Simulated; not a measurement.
The cell whose phonons are given is a generated cell of ZnAu: the first start was made by placing the elements on the sites of a structure type, and the end was not matched to a known phase here, so it may be hypothetical. Known forms of ZnAu include space group No. 221.

Phonons of a relaxed structure of ZnAu by density-functional perturbation theory (low response-accuracy setting, no LO–TO term) at Γ and zone-boundary points with q components 0 or ½ of the primitive reciprocal vectors. Calculation: PBE (plane waves to 420 eV, PAW, scalar-relativistic). Γ-centred k-mesh 18×18×12, Fermi–Dirac smearing 0.05 eV. The values are rounded to 5 cm⁻¹; in metals and narrow-gap cells they move by 10 % and more with mesh and smearing.

```xyz
4
Lattice="1.4342 -5.3575 0.0000 1.4342 5.3575 0.0000 0.0000 0.0000 4.3875" Properties=species:S:1:pos:R:3 pbc="T T T"
Au     1.4342    -0.9783     3.2906
Au     1.4342     0.9783     1.0969
Zn     1.4342    -3.6630     3.2906
Zn     1.4342     3.6630     1.0969
```

Space group Cmcm (No. 63).

```tsv
q	wavenumbers (cm⁻¹; i marks imaginary)
Γ	0 (×3), 25, 50, 65, 90, 95, 120, 140, 150, 175
S (½, 0, 0)	30, 60, 65, 90, 100, 110, 130, 135 (×2), 140, 145, 150
Y (½, ½, 0)	5, 10, 25, 55 (×2), 80, 95 (×2), 120 (×2), 160, 165
Z (0, 0, ½)	45 (×4), 80 (×2), 85 (×2), 135 (×2), 160 (×2)
```

No instability shows at these points (nothing beyond 15i cm⁻¹, the threshold used here). Other wavevectors were not sampled, so this does not prove stability.

No spin polarisation in the result.
